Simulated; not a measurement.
**LuSb: computed property card**

LuSb:
Space group Fm-3m (No. 225); a = 6.074 Å, b = 6.074 Å, c = 6.074 Å, α = 90.00°, β = 90.00°, γ = 90.00°

```csv
atom,site,symmetry,x,y,z
Lu,4a,m-3m,0.0000,0.0000,0.0000
Sb,4b,m-3m,0.5000,0.5000,0.5000
```
(The calculation used a cell of 2 atoms; values per cell refer to that cell.)

Space group Fm-3m (No. 225), rock salt; conventional cell a = b = c = 6.0736 Å, α = β = γ = 90.00°.

Method: DFT-r²SCAN with PAW potentials. Structure relaxed to zero pressure with the same functional. Other levels are named where they apply.

### Cell and energy

* **Volume per atom**: 28.01 Å³
* **Density**: 8.80 g/cm³
* **Formation energy from the elements (no fitted shifts)**: -1.22 eV/atom

### Electronic structure

- Electronic character: metallic (no gap)
- Density of states at the Fermi level: 0.11 states/eV per atom (mean over ±0.08 eV)
- Gap with spin–orbit coupling: none (metallic)
- Z2 indices of the occupied bands with spin–orbit coupling: 0;(000)

### Mechanics

Bulk modulus (Birch–Murnaghan fit): 665 kbar
Pressure derivative B′: 4.2
Elastic constants (relaxed ions, GPa): C11 = 162, C12 = 19.4, C44 = 31.9
Mechanical stability: stable (all eigenvalues of C positive)
Hill bulk and shear moduli: 66.9 and 44.3 GPa
Young's modulus: 109 GPa
Poisson's ratio: 0.23
Debye temperature from the elastic constants: 244 K

### Phonons

* **Highest zone-centre frequency**: 139 cm⁻¹
* **Zone-centre stability**: no imaginary mode at Γ

### Charges

- Bader charges = Lu +1.70, Sb -1.70 e

The workflow started from a Materials Project entry (that database holds measured and hypothetical structures alike); the Crystallography Open Database copy checked does not list it. Whether it is the stable phase at ambient conditions was not checked. The cell was relaxed with r²SCAN under the symmetry of its start. As this level gives no gap, shear constants depend on the k-mesh and smearing (Fermi–Dirac, 0.1 eV here). As this level gives no gap, phonon frequencies hold no LO–TO term and depend on the k-mesh and smearing (Fermi–Dirac, 0.1 eV here). The references are the lowest solids computed at this level, not always the standard phases. Scalar-relativistic: spin–orbit coupling is off unless named, which matters more the heavier the elements.

Potentials: the later of the program's two PAW sets.
